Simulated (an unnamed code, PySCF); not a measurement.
Task: Name substances whose values fall in all of these windows: highest occupied level -12 to -8.8 eV (CAM-B3LYP/def2-TZVPD, PySCF); atomisation energy 110 to 160 kcal/mol (CCSD(T)/CBS(def2-TZVPP,def2-QZVPP) + [CCSDT(Q) - CCSD(T)]/def2-SVP, the unnamed code).

Result: One answer among several that fit: 

```
substance                    highest occupied level  atomisation energy                                                                                           conditions
---------------------------  ----------------------  ------------------  ---------------------------------------------------------------------------------------------------
CdCl2 (SMILES [Cl][Cd][Cl])               -10.33 eV      137.3 kcal/mol  gas phase, geometry PBE-D3(BJ)/def2-TZVP; electronic, to ground-state atoms. No spin-orbit coupling
```

Stability and synthesis are not judged here.
